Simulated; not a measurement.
# Convergence test, SnAu5

Level of theory: DFT PBEsol, scalar-relativistic, plane waves, PAW.

```xyz
6
Lattice="2.4806 1.4834 4.7727 -2.5076 1.4832 4.7872 -0.0137 -2.9623 4.7786" Properties=species:S:1:pos:R:3 pbc="T T T"
Sn    0.0191   -0.0583   -0.0258
Au   -0.0734   -0.0354    9.6405
Au    0.0684    0.0373    4.7599
Au    0.7714   -1.5912    7.1663
Au    0.7887    1.4461    7.1544
Au   -1.6523    0.0122    7.2129
```

The plane-wave cutoff is 420 eV, the occupation rule is Gaussian smearing, 0.1 eV and the spin treatment is unpolarised.

The atoms stay fixed while the k-point mesh is varied. ΔE is the energy extrapolated to zero smearing, less that of the reference run (8×8×8). The cell was strained and its atoms displaced at random, so that forces don't vanish. The meshes are Γ-centred. Spin–orbit coupling is left out. Pressure is positive in compression.

Times are rough; the reference took 4.4 min on 1 thread of AMD EPYC 7R43 64-Core Processor (Zen 3), on a shared host, peak memory 1.3 GiB.

Question: Tried: 1×1×1, 2×2×2, 4×4×4, 6×6×6, 8×8×8. From which k-point mesh on does the energy per atom stay within 100, 10 and 1 meV of the reference?

Answer: 2×2×2 for 100 meV, 4×4×4 for 10 meV, none but the reference for 1 meV. The reference itself isn't shown to be converged. At 4×4×4, where the energy is within 10 meV, force components still miss by up to 0.022 eV/Å, where the largest force is 0.712 eV/Å.

| mesh | ΔE (meV/atom) | P (GPa) | largest change of a force component (eV/Å) | irreducible points | wall time (s) |
| --- | --- | --- | --- | --- | --- |
| 1×1×1 | 1795 | 14.53 | 1.260 | 1 | 2 |
| 2×2×2 | 50.7 | 2.47 | 0.268 | 8 | 5.4 |
| 4×4×4 | -3.17 | 2.20 | 0.022 | 36 | 28 |
| 6×6×6 | 10.00 | 2.85 | 0.039 | 112 | 89 |
| 8×8×8 | 0.00 | 2.63 | 0.000 | 260 | 260 |